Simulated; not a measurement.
SnSe:
```cif
data_SeSn
_chemical_formula_sum 'Se1 Sn1'
_space_group_name_H-M_alt 'P 1'
_space_group_IT_number 1
_cell_length_a 4.71261
_cell_length_b 4.71261
_cell_length_c 4.71261
_cell_angle_alpha 60.000
_cell_angle_beta 60.000
_cell_angle_gamma 60.000
loop_
_space_group_symop_operation_xyz
  'x, y, z'
loop_
_atom_site_label
_atom_site_type_symbol
_atom_site_fract_x
_atom_site_fract_y
_atom_site_fract_z
_atom_site_occupancy
Se1 Se 0.25000 0.25000 0.25000 1
Sn1 Sn 0.00000 0.00000 0.00000 1
```

Relaxed with PBEsol.

**Question.** Which orbitals make up the states near the Fermi level in PBEsol (plane waves, PAW)?

**Answer.** Within 0.5 eV of the Fermi level: Se 4p 44 %, Sn 5p 32 %, Sn 5s 16 %. Projections are on Löwdin-orthogonalised atomic valence shells; empty p or d shells of many metals are not among them.

**Question.** Tabulate the density of states.

**Answer.** States/eV per cell of 2 atoms, in 0.25 eV bins, energy from the Fermi level.

```
E (eV)  total  Se 4p  Sn 5p  Sn 5s
------  -----  -----  -----  -----
-7.85    0.00   0.00   0.00   0.00
-7.60    1.16   0.31   0.00   0.83
-7.35    3.38   0.90   0.06   2.34
-7.10    1.41   0.36   0.03   0.95
-6.85    0.76   0.18   0.01   0.51
-6.60    0.49   0.11   0.01   0.32
-6.35    0.33   0.07   0.00   0.22
-6.10    0.22   0.04   0.00   0.15
-5.85    0.14   0.02   0.00   0.10
-5.60    0.08   0.01   0.00   0.06
-5.35    0.02   0.00   0.00   0.02
-5.10    0.00   0.00   0.00   0.00
-4.85    0.00   0.00   0.00   0.00
-4.60    0.00   0.00   0.00   0.00
-4.35    0.00   0.00   0.00   0.00
-4.10    1.48   0.92   0.55   0.01
-3.85    2.38   1.50   0.83   0.03
-3.60    3.00   1.98   0.98   0.03
-3.35    3.07   2.12   0.90   0.02
-3.10    2.92   2.14   0.75   0.02
-2.85    2.11   1.63   0.46   0.01
-2.60    0.90   0.74   0.15   0.00
-2.35    0.15   0.13   0.02   0.00
-2.10    0.26   0.16   0.06   0.03
-1.85    0.60   0.34   0.14   0.10
-1.60    0.72   0.41   0.15   0.12
-1.35    0.85   0.48   0.17   0.15
-1.10    1.00   0.57   0.19   0.19
-0.85    1.21   0.70   0.20   0.24
-0.60    1.89   1.13   0.24   0.41
-0.35    1.05   0.65   0.12   0.24
-0.10    0.43   0.25   0.07   0.09
0.15     0.33   0.02   0.26   0.01
0.40     0.48   0.03   0.37   0.01
0.65     0.63   0.06   0.47   0.02
0.90     0.79   0.10   0.58   0.02
1.15     1.03   0.15   0.75   0.03
1.40     1.36   0.22   0.97   0.04
1.65     1.73   0.29   1.22   0.04
1.90     2.02   0.37   1.43   0.03
2.15     1.53   0.31   1.10   0.01
2.40     2.68   0.67   1.72   0.02
2.65     2.84   0.75   1.73   0.03
2.90     2.04   0.55   1.21   0.02
3.15     2.13   0.60   1.23   0.03
3.40     1.32   0.35   0.81   0.01
3.65     1.15   0.31   0.71   0.00
3.90     1.22   0.32   0.69   0.00
4.15     0.57   0.16   0.34   0.00
4.40     0.13   0.04   0.08   0.00
4.65     0.00   0.00   0.00   0.00
4.90     0.13   0.00   0.00   0.00
```

Space group F-43m (zinc blende). The start of the workflow was typed in or built on a structure type; neither database checked (COD, Materials Project) lists it. It is not the phase usual at ambient conditions (space group No. 62). Symmetry was held in the PBEsol relaxation. At this level the phase is mechanically unstable. Spin–orbit coupling is left out wherever it is not named.

Potentials: the earlier of the program's two PAW sets. The files were generated under PBE; for other functionals the program regenerates the frozen cores, and for LDA and PBEsol the local potential too.
